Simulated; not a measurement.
Here is the system:

BeTe:
```
BeTe
1.0
    0.00000     2.82859     2.82859
    2.82859     0.00000     2.82859
    2.82859     2.82859     0.00000
Be Te
1 1
Direct
  0.75000   0.75000   0.75000
  0.50000   0.50000   0.50000
```

This is the r²SCAN-relaxed structure.

Q: All from the unnamed program at the r²SCAN level (PAW), unless another level is named. Predict the largest static χ(2) component.

A: 16 pm/V.

Q: What about the electronic dielectric constant ε∞ (DFPT)?

A: 6.88.

Q: Predict the Bader charges.

A: Be +1.55, Te -1.55 e.

Q: Next, the Born charges (a third of the trace)?

A: Be +1.44, Te -1.44 e.

Space group F-43m (zinc blende). Symmetry was held in the r²SCAN relaxation; of distortions, only those at the zone centre were tested. The volume moved by 29 % from the start of the relaxation. Spin–orbit coupling is left out wherever it is not named.

Potentials: the later of the program's two PAW sets.
